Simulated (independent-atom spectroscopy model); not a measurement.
Model calculation of the refractive index n = 1 − δ + i β from Henke atomic scattering factors, independent atoms; the tables cover 30 eV to 30 keV.

The intended calculation: Ti₅Al₁₁, density 3.555 g/cm³, photon energy 929.7 eV.

Question: This was typed. What does the program do?

```yaml
formula: Ti5Al11
density: 3.555   # g/cm3
photon_energy: 5   # eV
```

Answer: It refuses the input: photon energy outside the tables. The typed 5 eV is below 30 eV. The sound input gives δ = 7.462e-04 and β = 1.470e-04.
